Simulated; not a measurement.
An input:

Input:
```yaml
crystal:
  lattice:
    - [6.8634591988, 0.0, 0.0]
    - [-3.4317295994, 5.943930024, 0.0]
    - [0.0, 0.0, 4.2106]
  atoms:
    - { symbol: Y, position: [0.0, 0.66407, 0.0] }
    - { symbol: Y, position: [0.66407, 0.0, 0.0] }
    - { symbol: Y, position: [0.33593, 0.33593, 0.0] }
    - { symbol: Si, position: [0.6666666667, 0.3333333333, 0.5] }
    - { symbol: Si, position: [0.3333333333, 0.6666666667, 0.5] }
    - { symbol: Si, position: [0.0, 0.31773, 0.5] }
    - { symbol: Si, position: [0.31773, 0.0, 0.5] }
    - { symbol: Si, position: [0.68227, 0.68227, 0.5] }
kpoints:
  mp_grid: { grid: [4, 4, 6] }
basis: { xc_grid: 2 }
hamiltonian:
  xc: pbe
  pseudopotentials: { kind: paw }
scf:
  occupations: { method: gaussian, width: 0.05 }
relax:
  f_tol: 0.02
  max_steps: 150
  cell: {}
output: { eigenvalues: true }
```

Question: How many symmetry operations and irreducible k-points will the run report?

Answer: 12 operations, 16 of 96 k-points.

Question: With a cutoff of 420 eV, how many plane waves at Γ?

Answer: 3291.

It took very roughly 70 core-seconds on shared server cores.

Space group P-62m. The start of the workflow was typed in or built on a structure type; neither database checked (COD, Materials Project) lists it. Whether it is the stable phase at ambient conditions was not checked. The PBE relaxation kept the symmetry of its start; its stability against distortions is not shown here. No spin polarisation was allowed.

Potentials: the later of the program's two PAW sets.

The program is a plane-wave DFT code.
